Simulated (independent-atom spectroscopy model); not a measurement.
Model calculation of the refractive index n = 1 − δ + i β from Henke atomic scattering factors, independent atoms; the tables cover 30 eV to 30 keV.

The intended calculation: K₂ThP₃Se₉, density 4.403 g/cm³, photon energy 17479.3 eV.

Problem. The run returned δ = 2.538e-03 and β = 1.628e-04. What was wrong with the input?

Solution. The density was typed in kg/m³, 1000 times too large, and δ and β scale with it. The sound input gives δ = 2.538e-06 and β = 1.628e-07. The typed input was:

```yaml
formula: K2ThP3Se9
density: 4403   # g/cm3
photon_energy: 17479.3   # eV
```
